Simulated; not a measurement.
**Structures of Si3Ag: which is lowest?**

Plane-wave DFT with scalar-relativistic PAW potentials, cutoff 420 eV, Γ-centred meshes chosen by cell and gap, Gaussian smearing with energies taken to zero width. Every cell was relaxed (cell and atoms) in a run of its own, within the symmetry of its start. Functional: PBE.

Relaxed structures (starts from databases or built by putting these elements on another compound's sites):
A. Pm-3m, 4 atoms in the computed cell, a = 4.026 Å; sites (symmetry × multiplicity) Si 4/mm.m × 3, Ag m-3m × 1; start: built
B. P6_3/mmc, 8 atoms in the computed cell, a = 4.554 Å, c = 7.967 Å; sites (symmetry × multiplicity) Si -6m2 × 2 + 3m. × 4, Ag -6m2 × 2; start: built

Task: Rank them by energy. Could pressure change the order?

Result:
```csv
structure,group,E − E(lowest) (meV/atom),V (Å³/atom),gap on mesh (eV)
A,Pm-3m,0.0,16.32,0.00
B,P6_3/mmc,146,17.89,0.00
```

A is lowest, 146 meV/atom under B. The lowest is also the densest of these, so pressure wouldn't bring one of the others in at first order. Other structures may lie lower than all of these, and vibrations aren't counted.

Of two timed runs behind this (PBE cell relaxation; inputs of 4 to 8 atoms), the shorter needed 14 s of wall time and the longer 2.5 min, on one thread of Arm Neoverse V1 or Arm Neoverse V2. The hosts were shared with other jobs. The program was a development build.
